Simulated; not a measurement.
An input:

Input:
```yaml
crystal:
  lattice:
    - [-2.0379868345, 2.0379868345, 2.0379868345]
    - [2.0379868345, -2.0379868345, 2.0379868345]
    - [2.0379868345, 2.0379868345, -2.0379868345]
  atoms:
    - { symbol: Na, position: [0.0, 0.0, 0.0] }
kpoints:
  mp_grid: { grid: [14, 14, 14] }
basis: { xc_grid: 2 }
hamiltonian:
  xc: pbe
  dispersion: d3bj
  pseudopotentials: { kind: paw }
scf:
  occupations: { method: gaussian, width: 0.1 }
relax:
  f_tol: 0.01
  max_steps: 60
  cell: { stress_tol: 0.008 }
output: { eigenvalues: true }
```

Question: How many symmetry operations and irreducible k-points will the run report?

Answer: 48 operations, 104 of 2744 k-points.

Question: With a cutoff of 420 eV, how many plane waves at Γ?

Answer: 675.

It took roughly 7 core-seconds on shared server cores.

Space group Im-3m (bcc (W type)). The cell was relaxed with PBE+D3(BJ) under the symmetry of its start. The pairwise dispersion correction was not fitted to metals.

Potentials: the later of the program's two PAW sets.

The program is a plane-wave DFT code.
